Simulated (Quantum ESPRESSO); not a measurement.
Field gradients of KCaCl$_{3}$ from PBE PAW (JTH datasets; density from pw.x of a modified build of Quantum ESPRESSO, gradients reconstructed from it by a script), 25 Ha, k-mesh 4×4×4 through Γ:

```
CaKCl3
1.0
    5.36655     0.00000     0.00000
    0.00000     5.36655     0.00000
    0.00000     0.00000     5.44746
K Ca Cl
1 1 3
Direct
  0.00000   0.00000   0.00000
  0.50000   0.50000   0.50000
  0.00000   0.50000   0.50000
  0.50000   0.00000   0.50000
  0.50000   0.50000   0.00000
```
The cell was made here from a computed Materials Project entry: strained by +1 % along the cube axis and by -0.5 % across it, atoms relaxed (PBE without dispersion, pw.x of Quantum ESPRESSO, symmetry kept). The parent is KCaCl3 in Pm-3m; whether this form has been observed was not checked. Stability against distortions was not tested.

Vzz is the sum of three terms, each taken along its main axis: the smooth valence density, the ions (nucleus and frozen core) with the augmentation charges of all other spheres, and the all-electron minus smooth density in the atom's own sphere. The split hangs on the datasets.  Cores are frozen. Against all-electron runs on small test molecules, this scheme's |Vzz| missed by −3 to −9 % on Cl. Ca had no test against all-electron runs.

```
site              smooth valence density  ions and other spheres  own sphere  Vzz (a.u.)
----------------  ----------------------  ----------------------  ----------  ----------
Ca (atom 2)                        0.012                  -0.013         [?]         [?]
Cl1 (atoms 3, 4)                  -0.252                   0.266         [?]         [?]
Cl2 (atom 5)                      -0.236                   0.253         [?]         [?]
```

Complete the blanks.


- Ca (atom 2), own sphere: 0.055
- Ca (atom 2), Vzz (a.u.): 0.055
- Cl1 (atoms 3, 4), own sphere: 0.316
- Cl1 (atoms 3, 4), Vzz (a.u.): 0.330
- Cl2 (atom 5), own sphere: 0.336
- Cl2 (atom 5), Vzz (a.u.): 0.353
